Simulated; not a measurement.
MoPb, DFT, r2SCAN, all-electron LAPW, scalar-relativistic, run on 1 thread of Intel(R) Xeon(R) Processor @ 2.50GHz (Skylake/Cascade Lake) on a shared host.

The structure comes from a relaxation in the same program, started in the L10 type. Whether it is a known phase or the ground state wasn't checked. The listed cell was then made from it by scaling, straining or moving an atom.

Command: `dft run input.yaml --threads 1 --pin off --max-ram 2048MiB --backend cpu --events-out ev --progress --plain --runs-dir out`

```yaml
crystal:
  lattice:
    - [3.4069230713, 0.0, 0.0]
    - [0.0, 3.4069230713, 0.0]
    - [0.0, 0.0, 3.4147652193]
  atoms:
    - { symbol: Mo, position: [0.0, 0.0, 0.0] }
    - { symbol: Pb, position: [0.5, 0.5, 0.5] }
kpoints:
  mp_grid: { grid: [11, 11, 8] }
scf:
  occupations: { method: fermi_dirac, width: 0.05 }
hamiltonian:
  xc: r2scan
  pseudopotentials: { kind: all_electron, lapw: { basis_error: 0.001 } }
output:
  forces: true
  stress: true
  eigenvalues: true
```

Task: How large is the problem that the program sets up?

Result: 105 irreducible k-points, 305 plane waves at Γ, 36 bands.

Task: Estimate the wall time and the peak memory.

Result: 97 s of wall time for 11 SCF iterations, with a peak of 0.64 GiB. Times on shared machines scatter by tens of per cent.

Task: And the same cell and mesh by PAW (frozen-core files), asked for forces, stress, eigenvalues, efg, write_density, write_potential, elf, on the same hardware?

Result: 33 s, peak memory 0.52 GiB.
